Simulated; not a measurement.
Problem. CaSn₃ (Cu3Au type, Pm-3m) is relaxed with the unnamed program at the PBE level (PAW). What lattice parameters of the conventional cell result?

Solution. a = 4.776 Å.

The workflow started from a Materials Project entry (that database holds measured and hypothetical structures alike); the Crystallography Open Database files this formula in space group No. 221, but the cells were not matched. Its standing as an ambient phase is unchecked. Symmetry was held in the PBE relaxation; whether a distortion lowers the energy is not shown. Spin–orbit coupling is left out wherever it is not named.

Potentials: the later of the program's two PAW sets.
